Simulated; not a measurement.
Method: r2SCAN, no spin polarisation; PAW, plane waves to 500 eV, 6×6×4 Γ-centred mesh, fermi-dirac occupations (width 0.1 eV), atoms fixed.

Computed maps in the lattice plane spanned by a (left to right, 4.52 Å, 14 points from zero) and b (bottom to top, 4.52 Å, 14 points from zero), 90° apart, at height 0.000 along c. The fields are smooth PAW ones with compensation charges, not the true ones near nuclei.

Valence density. Digits on a logarithmic scale: 0 up to 0.03 e/Å³, each further digit a factor of 1.6, 9 from 1.3 e/Å³ up:
```
24677642223322
36899863233332
47999974334433
47999974334433
36899863233332
24677642223322
12344321234432
22233222467764
32333323689986
43344334799997
43344334799997
32333323689986
22233222467764
12344321234432
```

ELF. Ten even steps from '0' (0.02) to '9' (0.81):
```
02688620000000
16999961011110
18977981013310
18977981013310
16999961011110
02688620000000
00111100011110
00000000268862
10111101699996
10133101897798
10133101897798
10111101699996
00000000268862
00111100011110
```

The cell is PbIF. Which atoms lie within 0.2 Å of this plane, and where (fractions of a and b)?

F at (0.75, 0.25), F at (0.25, 0.75). The whole cell:
```xyz
6
Lattice="4.5166 0.0000 0.0000 0.0000 4.5166 0.0000 0.0000 0.0000 7.7270" Properties=species:S:1:pos:R:3 pbc="T T T"
Pb    1.1292    1.1292    1.3167
Pb    3.3875    3.3875    6.4103
I     1.1292    1.1292    5.0396
I     3.3875    3.3875    2.6875
F     3.3875    1.1292    0.0000
F     1.1292    3.3875    0.0000
```

Origin: a known structure type with other elements, at an estimated volume, so it need not be a known compound.

The run behind this (6 atoms in its input) needed 79 s of wall time on one thread (processor not recorded). Command: `dft run input.yaml --threads 1 --pin off --max-ram 2560MiB --backend cpu --events-out ev --progress --plain --runs-dir out`. The program was a development build.
